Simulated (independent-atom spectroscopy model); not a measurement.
**Be₁₂Co: X-ray fluorescence**

Material: Be₁₂Co, density 2.653 g/cm³ (from a DFT-relaxed cell). Calculated with the Sherman equation for a thick sample under monochromatic light: primary fluorescence only, ideal detector. Only a fixed set of main lines is modelled (Kα, Kβ; from Sc Lℓ, Lη, Lα, Lβ1-4,6,15, Lγ1-3; from Gd Mα and Mβ, which are rough), and Siegbahn partners within 80 eV are merged at their weighted mean. Lines under 1 keV or 0.3 % are left out.

Conditions: 17.479 keV photons, incidence 45°, take-off 45° from the surface.

```
energy (keV)  assignment  relative intensity  depth (μm)
       6.925    Co Kα1,2               100.0          70
       7.649    Co Kβ1,3                15.8          82
```

The depth is the 1/e sampling depth of each line in this geometry.

No peak is listed for Be: its lines are not excited, lie outside the range or fall under the cut.
